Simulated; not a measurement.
**MgCrInS₄, one structure, two calculations**

Cell: a Materials Project structure (computed, not necessarily an observed phase).

Space group Imma (No. 74); a = 7.3672, b = 7.5164, c = 10.6154 Å.

```
site  Wyckoff  site symmetry       x       y       z
  Mg       4e            mm2  0.5000  0.2500  0.3742
  Cr       4d          .2/m.  0.7500  0.7500  0.2500
  In       4b          2/m..  0.5000  0.5000  0.0000
  S7       8h            m..  0.5000  0.9680  0.2491
  S8       8i            .m.  0.2430  0.7500  0.4791
```

One atom of each set is listed; the run and its k-mesh use a cell of 14 atoms with edges of 7.47, 7.47, 7.47 Å.

First run. Level of theory: DFT, PBE, plane waves and PAW, scalar-relativistic, collinear spin, 420 eV cutoff, Γ-centred 5×5×5 k-points, Fermi–Dirac smearing 0.02 eV. Start moments as typed (μB): 3 on each Cr, none on the rest.

| site | V_zz (10²¹ V/m²) | η | m (μB) |
| --- | --- | --- | --- |
| Mg | 0.30 | 0.34 | 0.01 |
| Cr | -1.21 | 0.68 | 2.70 |
| In | 3.82 | 0.54 | 0.02 |
| S7 | -1.89 | 0.39 | -0.05 |
| S8 | 1.41 | 0.96 | 0.00 |

Second run. The same atoms and settings, except that the functional is r2SCAN and the cutoff is 500 eV.

Problem. What does the second run give?

Solution. 

```
site   V_zz     η  change of V_zz  m (μB)
  Mg   0.30  0.33            0.00    0.00
  Cr  -1.08  0.73           +0.13    2.79
  In   3.83  0.50           +0.01    0.02
  S7  -1.86  0.28           +0.03   -0.06
  S8  -1.52  0.94               –   -0.01
```

The largest change of V_zz along a kept axis is on Cr, from -1.21 to -1.08. In per cent, |V_zz| changes by -10 on Cr, 0 on In, -2 on S (all sites that start above 0.5, bar those whose gradient vanishes or changes sign or whose main axis turns by over 40°). On S8 the largest principal value lies along another axis in the second run, so the two V_zz can't be compared directly. The absolute magnetisation of the cell goes from 6.9 to 7.1 μB.

All moments are parallel here, as the start or the cell imposes; many such compounds order antiparallel, where fields and spin densities carried over to other atoms largely cancel. The magnetic order is the one that the run reached from its start moments, not necessarily the measured one.
For the first run: Without spin–orbit coupling (the program notes it for In) the gradients can shift by some per cent, and by up to a factor of two, as the program warns. With a gap of 0.9 eV on this mesh, small gradients can still move by 0.1 × 10²¹ V/m² or more as the k-mesh gets denser.
For the second run: The program didn't check the stability of this electronic state in full, so a lower one may lie near. Without spin–orbit coupling (the program notes it for In) the gradients can shift by some per cent, and by up to a factor of two, as the program warns.

Of two timed runs behind this (inputs of 14 atoms), the shorter needed 2 min of wall time and the longer 4.8 min, on one thread of Arm Neoverse V2. Launch command: `dft run input.yaml --threads 1 --pin off --max-ram 3072MiB --backend cpu --events-out ev --progress --plain --runs-dir out`. The hosts were shared, and the program was a development build.
